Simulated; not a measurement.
A run. Input:

Input:
```yaml
crystal:
  lattice:
    - [0.0, 1.9586295502, 1.9586295502]
    - [1.9586295502, 0.0, 1.9586295502]
    - [1.9586295502, 1.9586295502, 0.0]
  atoms:
    - { symbol: Pt, position: [0.0, 0.0, 0.0] }
kpoints:
  mp_grid: { grid: [18, 18, 18] }
basis: { xc_grid: 2 }
hamiltonian:
  xc: pbesol
  pseudopotentials: { paw: { folder: ./paw }, kind: paw }
scf:
  occupations: { method: gaussian, width: 0.1 }
relax:
  f_tol: 0.002
  max_steps: 60
  cell: { stress_tol: 0.015 }
output: { eigenvalues: true }
```

Output (shortened):

```
Pseudopotential: Pt, paw, valence charge 18
Functional definition: PBEsol
Crystal: 1 atoms, lattice volume = 15.028 Å³
Basis set: ecut = 420 eV, 283 PW (Γ), exchange–correlation on 40×40×40 points (8 copies of the dense FFT grid, shifted against one another)
Bands: 13, of which v1, the nominal top of the filled ones, is band 9 counted from 1 (8 counted from 0)
Symmetry: 48 space group operations
Space group: Fm-3m (ITA 225), of the structure as read, at distance tolerance 2.5e-5 Å
k-points: 195 of 5832
SCF iter   1: F=—  HF=-12385.802386 eV  |F-HF|=—  |Δ(HF+E_count)|=         —  Δρ=9.30e-2  dr2=1.23e0  ethr=3.10e-3  ⟨swp⟩=5.0  Hψ=13047  notcnv=0
preconditioner: auto → none
SCF iter   2: F=—  HF=-12385.459764 eV  |F-HF|=—  |Δ(HF+E_count)|=   3.43e-1  Δρ=4.28e-2  dr2=2.45e-1  ethr=3.10e-3  ⟨swp⟩=2.2  Hψ=4999  notcnv=0  defer=7
SCF iter   3: F=—  HF=-12385.386117 eV  |F-HF|=—  |Δ(HF+E_count)|=   7.36e-2  Δρ=4.96e-3  dr2=1.31e-3  ethr=1.36e-3  ⟨swp⟩=2.1  Hψ=4157  notcnv=0  defer=6
SCF iter   4: F=—  HF=-12385.387047 eV  |F-HF|=—  |Δ(HF+E_count)|=   9.30e-4  Δρ=1.61e-4  dr2=2.52e-6  ethr=7.30e-6  ⟨swp⟩=2.2  Hψ=4403  notcnv=0  defer=5
SCF iter   5: F=—  HF=-12385.387052 eV  |F-HF|=—  |Δ(HF+E_count)|=   5.68e-6  Δρ=8.46e-5  dr2=9.54e-7  ethr=5.56e-10  ⟨swp⟩=6.9  Hψ=13306  notcnv=0
SCF iter   6: F=-12385.387052 eV  HF=-12385.387052 eV  |F-HF|=1.68e-8  |Δ(HF+E_count)|=   3.06e-7  Δρ=1.30e-5  dr2=2.13e-8  ethr=5.56e-10  ⟨swp⟩=3.0  Hψ=9489  notcnv=0
SCF 1 converged in 6 iterations: F = -12385.387052 eV  dr2 = 2.13e-8
relax step   1: F+E_penalty+E_count = -12385.38705186 eV  Δ(F+E_penalty+E_count) = +0.000e0 eV  max|allowed force component| = 0.000e0 eV/Å  Δτ_max = 0.0000 Å  P = +0.146 GPa  Ω = 15.028 Å³  (6 SCF iters, dr2 threshold 1.00e-7 eV, accepted)
Crystal: 1 atoms, lattice volume = 15.049 Å³
iter 1 solved again at ethr=4.55e-9 eV; its pass at ethr=3.10e-3 eV (dr2=8.19e-7 eV) is discarded
SCF iter   1: F=—  HF=-12385.387035 eV  |F-HF|=—  |Δ(HF+E_count)|=         —  Δρ=1.07e-4  dr2=1.15e-6  ethr=4.55e-9  ⟨swp⟩=2.0  Hψ=16157  notcnv=0
preconditioner: auto → none
SCF iter   2: F=—  HF=-12385.387035 eV  |F-HF|=—  |Δ(HF+E_count)|=   7.64e-8  Δρ=4.88e-5  dr2=1.21e-7  ethr=4.55e-9  ⟨swp⟩=2.0  Hψ=3528  notcnv=0
SCF iter   3: F=-12385.387035 eV  HF=-12385.387035 eV  |F-HF|=2.45e-9  |Δ(HF+E_count)|=   1.25e-9  Δρ=1.89e-5  dr2=1.96e-8  ethr=2.96e-10  ⟨swp⟩=3.9  Hψ=7247  notcnv=0
SCF 2 converged in 3 iterations: F = -12385.387035 eV  dr2 = 1.96e-8
relax step   2: F+E_penalty+E_count = -12385.38703531 eV  Δ(F+E_penalty+E_count) = +1.655e-5 eV  max|allowed force component| = 0.000e0 eV/Å  Δτ_max = 0.0000 Å  P = -0.259 GPa  Ω = 15.049 Å³  energy of the carried Pulay correction = -9.136e-6 eV  (3 SCF …
Crystal: 1 atoms, lattice volume = 15.035 Å³
iter 1 solved again at ethr=8.99e-10 eV; its pass at ethr=3.10e-3 eV (dr2=1.62e-7 eV) is discarded
SCF iter   1: F=—  HF=-12385.387052 eV  |F-HF|=—  |Δ(HF+E_count)|=         —  Δρ=4.86e-5  dr2=2.52e-7  ethr=8.99e-10  ⟨swp⟩=2.0  Hψ=16162  notcnv=0
preconditioner: auto → none
SCF iter   2: F=—  HF=-12385.387052 eV  |F-HF|=—  |Δ(HF+E_count)|=   9.92e-8  Δρ=2.19e-5  dr2=2.51e-8  ethr=8.99e-10  ⟨swp⟩=2.0  Hψ=3530  notcnv=0
SCF iter   3: F=—  HF=-12385.387052 eV  |F-HF|=—  |Δ(HF+E_count)|=   1.39e-9  Δρ=8.45e-6  dr2=4.03e-9  ethr=1.39e-10  ⟨swp⟩=2.2  Hψ=4361  notcnv=0
SCF iter   4: F=—  HF=-12385.387052 eV  |F-HF|=—  |Δ(HF+E_count)|=  5.73e-10  Δρ=4.54e-7  dr2=9.60e-12  ethr=2.24e-11  ⟨swp⟩=1.1  Hψ=2564  notcnv=0
SCF iter   5: F=-12385.387052 eV  HF=-12385.387052 eV  |F-HF|=7.28e-12  |Δ(HF+E_count)|=  1.46e-11  Δρ=5.47e-8  dr2=1.27e-13  ethr=1.00e-12  ⟨swp⟩=5.0  Hψ=9364  notcnv=0
SCF 3 converged in 5 iterations: F = -12385.387052 eV  dr2 = 1.27e-13
relax step   3: F+E_penalty+E_count = -12385.38705208 eV  Δ(F+E_penalty+E_count) = -2.168e-7 eV  max|allowed force component| = 0.000e0 eV/Å  Δτ_max = 0.0000 Å  P = +0.000 GPa  Ω = 15.035 Å³  energy of the carried Pulay correction = -3.295e-6 eV  (5 SCF iters, accepted)
Crystal: 1 atoms, lattice volume = 15.035 Å³
iter 1 solved again at ethr=4.47e-8 eV; its pass at ethr=3.10e-3 eV (dr2=8.05e-6 eV) is discarded
SCF iter   1: F=—  HF=-12385.387050 eV  |F-HF|=—  |Δ(HF+E_count)|=         —  Δρ=1.02e-6  dr2=2.79e-11  ethr=4.47e-8  ⟨swp⟩=3.0  Hψ=20057  notcnv=0
preconditioner: auto → none
SCF iter   2: F=—  HF=-12385.387054 eV  |F-HF|=—  |Δ(HF+E_count)|=   4.19e-6  Δρ=5.02e-7  dr2=6.12e-12  ethr=1.55e-13 (applied; sched 1.00e-12)  ⟨swp⟩=3.4  Hψ=5973  notcnv=0
SCF iter   3: F=—  HF=-12385.387054 eV  |F-HF|=—  |Δ(HF+E_count)|=  1.27e-11  Δρ=1.09e-7  dr2=1.19e-12  ethr=3.40e-14 (applied; sched 1.00e-12)  ⟨swp⟩=2.0  Hψ=4310  notcnv=0
SCF iter   4: F=-12385.387054 eV  HF=-12385.387054 eV  |F-HF|=1.82e-12  |Δ(HF+E_count)|=  7.28e-12  Δρ=2.93e-8  dr2=3.51e-14  ethr=1.00e-12  ⟨swp⟩=4.0  Hψ=8297  notcnv=0
SCF 4 converged in 4 iterations: F = -12385.387054 eV  dr2 = 3.51e-14
relax step   4: F+E_penalty+E_count = -12385.38705442 eV  Δ(F+E_penalty+E_count) = -2.335e-6 eV  max|allowed force component| = 0.000e0 eV/Å  Δτ_max = 0.0000 Å  P = +0.000 GPa  Ω = 15.035 Å³  stress off target by 4.44e-5 GPa  SCF on the basis re-selected at …
basis re-selected at this cell: Δ(F+E_penalty+E_count) = -2.335e-6 eV, ΔP =  0.000 GPa vs the last step
SCF converged after 4 iterations
Stability not checked: this state was not tested for a lower state beside it, because too few of the mixer's solves of this state at the end of the SCF gave a …
Free energy (F): -12385.387054 eV
Harris-Foulkes:  -12385.387054 eV  (|F-HF|=1.82e-12)
Internal energy: -12385.376445 eV  (E = F + TS)
E sigma→0 (E₀):  -12385.381750 eV
Entropy (-TS):   -0.010609 eV (-10.609 meV/atom)
Fermi energy:    23.322597 eV
--- Per-component energies (eV) ---
  E_band       = -130.609634
  E_kinetic    = 596.906849
  E_local      = -1422.133590  (includes V_loc(G=0)·N_el)
  E_nonlocal   = 207.131618
  E_hartree    = 539.248870
  E_xc         = -231.135953
  E_vxc        = -271.068542  (∫ρ·V_xc dr)
  E_paw        = -9345.842701  (= ΣΔE_a)
  E_vpaw       = -319.944825  (= ΣTr[D̂ρ^β])
  E_aug_tail   = 0.001108  (compensation charges beyond the density's cutoff)
  E_ewald      = -2729.839678
  E_core_change = 0.287031  (= ΣΔE_core)
  E_smearing   = -0.010609  (= −TS)
  E_closure    = 0.000000  (closes the sum)
  Σ components = -12385.387054   (vs F -12385.387054, Δ=0.00e0)
  [band-id]    e_kinetic+e_local+e_nonlocal+2·e_hartree+e_vxc+e_vpaw+e_augmentation_tail = -130.609641   (vs E_band -130.609634, Δ=-6.83e-6)
--- Forces (eV/Å), atoms counted from 1 ---
  atom   1  Pt     0.00000000     0.00000000     0.00000000
  max |Σ_I F_I| component: 0.0 eV/Å
--- Stress (GPa, compression-positive) ---
        0.000044       0.000000       0.000000
        0.000000       0.000044       0.000000
        0.000000       0.000000       0.000044
  P = ⅓ Tr σ = 0.0000 GPa (0.000 kbar)
--- Band table (eV; the first three rows and the last of 195) ---
  k-point 0: bands = ["-75.3261", "-29.1972", "-29.1972", "-29.1972", "12.9750", "19.4823", "19.4823", "19.4823", "21.6768", "21.6768", "37.8881", "42.8314", "42.8314"]
  k-point 1: bands = ["-75.3251", "-29.2121", "-29.1993", "-29.1993", "13.1005", "19.4255", "19.5327", "19.5327", "21.6481", "21.6481", "38.0819", "42.1616", "43.0213"]
  k-point 2: bands = ["-75.3222", "-29.2547", "-29.2055", "-29.2055", "13.4655", "19.2797", "19.6649", "19.6649", "21.5868", "21.5868", "38.6113", "40.7647", "43.5738"]
  k-point 194: bands = ["-75.2813", "-29.5404", "-29.4928", "-29.3820", "17.5229", "18.2760", "19.1772", "21.3761", "23.8208", "30.4319", "30.8539", "32.2253", "35.3486"]
--- Relaxed structure (3 steps of the walk, 2 accepted, 1 SCFs on fresh bases) ---
  F+E_penalty+E_count = -12385.38705442 eV   max|allowed force component| = 0.000e0 eV/Å   (the final SCF, on the basis selected at the relaxed cell)
  cell:  # Å, volume = 15.0352 Å³
    - [0.0, 1.9589617315840782, 1.9589617315840782]
    - [1.9589617315840782, 0.0, 1.9589617315840782]
    - [1.9589617315840782, 1.9589617315840782, 0.0]
  atoms:
    - { symbol: Pt, position: [0.0, 0.0, 0.0] }
```

Cost: very roughly 12 core-seconds on shared cores.

The PBEsol relaxation kept the symmetry of its start. No spin polarisation was allowed. Scalar-relativistic: spin–orbit coupling is off unless named, which matters more the heavier the elements.

Potentials: the earlier of the program's two PAW sets. The files were generated under PBE; for other functionals the program regenerates the frozen cores, and for LDA and PBEsol the local potential too.

The program is a plane-wave DFT code.
